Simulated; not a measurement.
ZnS:
```cif
data_S9Zn9
_chemical_formula_sum 'Zn9 S9'
_space_group_name_H-M_alt 'R3m :H'
_space_group_IT_number 160
_space_group_name_Hall 'R 3 -2"'
_cell_length_a 3.84642
_cell_length_b 3.84642
_cell_length_c 28.34532
_cell_angle_alpha 90.000
_cell_angle_beta 90.000
_cell_angle_gamma 120.000
loop_
_atom_site_label
_atom_site_type_symbol
_atom_site_symmetry_multiplicity
_atom_site_Wyckoff_symbol
_atom_site_fract_x
_atom_site_fract_y
_atom_site_fract_z
_atom_site_occupancy
Zn1 Zn 3 a 0.00000 0.00000 0.99997 1
Zn2 Zn 3 a 0.00000 0.00000 0.22226 1
Zn3 Zn 3 a 0.00000 0.00000 0.44454 1
S1 S 3 a 0.00000 0.00000 0.08330 1
S2 S 3 a 0.00000 0.00000 0.52785 1
S3 S 3 a 0.00000 0.00000 0.30543 1
```
(The calculation used a cell of 6 atoms; values per cell refer to that cell.)

Relaxed with PBE. The unnamed program at the PBE level (PAW) gives a gap of 2.06 eV.

Task: What gap does HSE06 give on the same cell (PAW)?

Result: 3.28 eV, 1.22 eV more. The hybrid was solved on a coarser mesh and at special points; its gap is the smallest among all of these.

```json
[
 {"k": "Γ", "v1 PBE": "0.00", "c1 PBE": "2.06", "v1 HSE06": "0.00", "c1 HSE06": "3.28"},
 {"k": "T", "v1 PBE": "-0.23", "c1 PBE": "3.11", "v1 HSE06": "…", "c1 HSE06": "…"},
 {"k": "L", "v1 PBE": "-0.84", "c1 PBE": "3.34", "v1 HSE06": "…", "c1 HSE06": "…"},
 {"k": "F", "v1 PBE": "-1.21", "c1 PBE": "3.33", "v1 HSE06": "-1.28", "c1 HSE06": "4.47"},
 {"k": "S0", "v1 PBE": "-1.37", "c1 PBE": "4.42", "v1 HSE06": "…", "c1 HSE06": "…"},
 {"k": "H0", "v1 PBE": "-1.37", "c1 PBE": "4.50", "v1 HSE06": "…", "c1 HSE06": "…"}
]
```

Task: Top valence (v1) and lowest conduction level (c1) in eV from each method's valence maximum (which need not be a listed point): supply the withheld HSE06 values.

Result: 
- S0, v1 HSE06: -1.44
- S0, c1 HSE06: 5.56
- H0, v1 HSE06: -1.43
- H0, c1 HSE06: 5.61
- T, v1 HSE06: -0.24
- T, c1 HSE06: 4.35
- L, v1 HSE06: -0.89
- L, c1 HSE06: 4.45

Cost on shared cores: the PBE run (SCF on a 8×8×8 mesh, then bands and DOS) very roughly 3 core-minutes, the HSE06 run (SCF on 5×5×5, then a few points) roughly 11 core-minutes; the tasks are unlike.

The workflow started from a Materials Project entry (that database holds measured and hypothetical structures alike); the Crystallography Open Database files this formula in space group No. 160, but the cells were not matched. It is not the phase usual at ambient conditions (space group No. 186, 216). The cell was relaxed with PBE under the symmetry of its start; of distortions, only those at the zone centre were tested.

Potentials: the later of the program's two PAW sets.
